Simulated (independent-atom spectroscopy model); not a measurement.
## Angle-resolved photoemission from 1.8 nm InSb on InP

Model calculation of the angle-resolved photoelectron peak ratio of a uniform film on a substrate, with effective attenuation lengths from TPP-2M inelastic mean free paths (nominal band gaps) corrected for elastic scattering by the single-scattering albedo, Dirac-Hartree-Slater cross sections, magic-angle geometry in the dipole approximation. Angles are from the surface normal. Film InSb (5.37 g/cm³) on InP (4.81 g/cm³), photon energy 1486.7 eV, peaks Sb 3d5/2 (film) and P 2s (substrate).

Attenuation lengths: 1.98 nm for the film peak in the film, 2.55 nm for the substrate peak in the film and 2.38 nm in the substrate.

The ratio is R = R∞·[1 − exp(−d/(L_f cos θ))]/exp(−d/(L_s cos θ)), with L_f and L_s the first two lengths and R∞ = 7.730 the ratio of the bulk signals, which holds the third.

| emission angle (°) | film/substrate ratio |
| --- | --- |
| 0 | 9.36 |
| 10 | 9.55 |
| 20 | 10.2 |
| 30 | 11.4 |
| 40 | 13.5 |
| 45 | 15.2 |
| 50 | 17.5 |
| 55 | 21.0 |
